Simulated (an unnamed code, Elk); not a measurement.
# Cs: a sweep of one setting

```xyz
1
Lattice="-3.1285 3.1285 3.1285 3.1285 -3.1285 3.1285 3.1285 3.1285 -3.1285" Properties=species:S:1:pos:R:3 pbc="T T T"
Cs    0.0000    0.0000    0.0000
```

Structure from Materials Project entry mp-1 (possibly hypothetical), not relaxed further.

No spin–orbit coupling, which matters for the heavy atoms here.

Sphere radii of the base run: Cs 2.80 bohr.

Method: DFT, PBE, all-electron APW+lo, Dirac cores, scalar-relativistic bands (Elk 11.2.3 with local patches).

Settings: a Γ-centred 8×8×8 k mesh, Fermi–Dirac smearing of 0.0544 eV, R·Kmax = 8 on the mean sphere radius, lmax = 10, no spin polarisation; Elk's stock basis has no local orbital for empty d or f shells, so empty levels can lie too high; the unnamed code's LAPW agrees with Elk's plain run of this crystal in finding no gap (where the two part, Elk's levels and gaps are left out). One setting is then changed at a time.

| rgkmax | free energy less the base's (meV/atom) | Cs 1s below the Fermi level (eV) | charge in the sphere of Cs (e) | loops | basis size at Γ |
| --- | --- | --- | --- | --- | --- |
| 8.0 (base) | 0.0 | 35769.63 | 52.987 | 16 | 339 |
| 5 | 1611 | 35770.11 | 52.872 | 15 | 97 |
| 10 | ? | 35769.62 | 52.989 | 16 | 645 |
| 5.5 | ? | 35769.90 | 52.925 | 15 | 105 |

Problem. What belongs in the row "5.5", column "free energy less the base's (meV/atom)"?

Solution. 765.

Problem. Give the missing entry: row "10", column "free energy less the base's (meV/atom)".

Solution. -16.2.

Wall time of the runs: unnamed code, 2 s. They ran on one thread of Arm Neoverse N1 or Arm Neoverse V2 (where recorded). Some hosts were shared, and the unnamed code was a development build.
